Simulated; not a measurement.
ScAg:
Space group Pm-3m (No. 221); a = b = c = 3.437 Å, α = β = γ = 90.00°

```csv
atom,site,symmetry,x,y,z
Sc,1b,m-3m,0.5000,0.5000,0.5000
Ag,1a,m-3m,0.0000,0.0000,0.0000
```

Relaxed with PBE.

Question: Which orbitals make up the states near the Fermi level in plane-wave PAW PBE?

Answer: Within 0.5 eV of the Fermi level: Sc 3d 77 %, outside the projected shells 13 %. Projections are on Löwdin-orthogonalised atomic valence shells; empty p or d shells of many metals are not among them.

Question: Tabulate the density of states.

Answer: States/eV per cell of 2 atoms, in 0.25 eV bins, energy from the Fermi level.

```
E (eV)  total  Ag 4d  Sc 3d  Sc 4s
------  -----  -----  -----  -----
-6.85    0.00   0.00   0.00   0.00
-6.60    0.07   0.00   0.00   0.04
-6.35    0.15   0.00   0.00   0.07
-6.10    0.22   0.01   0.00   0.10
-5.85    0.33   0.05   0.00   0.13
-5.60    2.73   2.09   0.12   0.28
-5.35   10.19   8.81   0.42   0.44
-5.10   10.01   9.36   0.39   0.08
-4.85    9.93   9.47   0.29   0.03
-4.60    5.42   5.08   0.11   0.07
-4.35    2.22   1.92   0.05   0.10
-4.10    1.02   0.72   0.03   0.12
-3.85    0.46   0.12   0.04   0.13
-3.60    0.49   0.11   0.06   0.14
-3.35    0.54   0.10   0.08   0.16
-3.10    0.60   0.09   0.11   0.16
-2.85    0.64   0.10   0.14   0.14
-2.60    0.76   0.12   0.19   0.11
-2.35    0.92   0.14   0.28   0.07
-2.10    0.84   0.11   0.33   0.07
-1.85    0.75   0.08   0.35   0.09
-1.60    0.52   0.04   0.24   0.11
-1.35    0.51   0.04   0.21   0.14
-1.10    0.84   0.05   0.45   0.19
-0.85    1.42   0.06   0.87   0.23
-0.60    1.55   0.08   0.94   0.22
-0.35    1.63   0.09   1.01   0.19
-0.10    1.41   0.07   0.95   0.08
0.15     2.12   0.08   1.58   0.04
0.40     5.14   0.23   4.43   0.02
0.65     0.62   0.02   0.53   0.00
0.90     2.37   0.06   2.08   0.03
1.15     2.84   0.06   2.61   0.05
1.40     2.55   0.05   2.34   0.06
1.65     2.94   0.06   2.67   0.08
1.90     2.29   0.07   2.02   0.08
2.15     4.81   0.19   4.37   0.10
2.40     3.80   0.11   3.44   0.08
2.65     0.89   0.02   0.66   0.06
2.90     0.61   0.01   0.44   0.04
3.15     0.67   0.01   0.46   0.05
3.40     2.22   0.01   1.35   0.46
3.65     1.45   0.01   0.69   0.27
3.90     1.12   0.01   0.41   0.18
4.15     0.95   0.01   0.27   0.12
4.40     0.70   0.00   0.17   0.09
4.65     0.66   0.00   0.12   0.08
```

The workflow started from an entry of the Crystallography Open Database (COD). Its standing as an ambient phase is unchecked. Symmetry was held in the PBE relaxation; its stability against distortions is not shown here. The run is not spin-polarised. Spin–orbit coupling is left out wherever it is not named.

Potentials: the later of the program's two PAW sets.
